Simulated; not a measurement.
In plane-wave PAW PBE, CoPdN2 in the trigonal phase (R-3m; Co on 3b, Pd on 3a, N on 6c) relaxes to a = 2.793 Å, c = 18.071 Å. Co has 6 nearest neighbours from 1.92 Å (octahedral); Pd has 2 nearest neighbours from 1.97 Å (linear). Against the elements it lies at 0.49 eV/atom, with no fitted shifts.

Electronic character: metallic (no gap). The magnetic state found is non-magnetic (starting moments vanished).

The start of the workflow was typed in or built on a structure type; neither database checked (COD, Materials Project) lists it. Whether it is the stable phase at ambient conditions was not checked. The cell was relaxed with PBE under the symmetry of its start; whether a distortion lowers the energy is not shown. The workflow began spin-polarised and lost its moments. Its formation energy is positive at this level, so the cell may be metastable or incomplete. The references are the lowest solids computed at this level, not always the standard phases (solids in place of the gases). Spin–orbit coupling is left out wherever it is not named.

Potentials: the later of the program's two PAW sets.
